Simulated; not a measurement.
Here is the system:

Te2Ru:
```yaml
crystal:
  lattice:
    - [5.34791, 0.00000, 0.00000]
    - [0.00000, 6.46679, 0.00000]
    - [0.00000, 0.00000, 4.06759]
  atoms:
    - { symbol: Te, position: [0.22160, 0.36644, 0.00000] }
    - { symbol: Te, position: [0.77840, 0.63356, 0.00000] }
    - { symbol: Te, position: [0.72160, 0.13356, 0.50000] }
    - { symbol: Te, position: [0.27840, 0.86644, 0.50000] }
    - { symbol: Ru, position: [0.00000, 0.00000, 0.00000] }
    - { symbol: Ru, position: [0.50000, 0.50000, 0.50000] }
```

This is the PBE-relaxed structure. Tensor components refer to the Cartesian frame of this cell.

Task: All from PBE (plane waves, PAW), unless another level is named. Estimate the band gap.

Result: 0.28 eV (indirect).

Task: What about the smallest direct gap on the standard path?

Result: 1.03 eV.

Task: Predict the formation energy from the elements (no fitted shifts).

Result: -0.31 eV/atom.

Task: Predict the conduction-band minimum.

Result: at T (k = 0.000, 0.500, 0.500).

Space group Pnnm. The workflow started from a Materials Project entry (that database holds measured and hypothetical structures alike); the Crystallography Open Database files this formula in space group No. 58, but the cells were not matched. Its standing as an ambient phase is unchecked. Symmetry was held in the PBE relaxation; its stability against distortions is not shown here. No spin polarisation was allowed. The references are the lowest solids computed at this level, not always the standard phases. Scalar-relativistic: spin–orbit coupling is off unless named, which matters more the heavier the elements.

Potentials: the earlier of the program's two PAW sets.
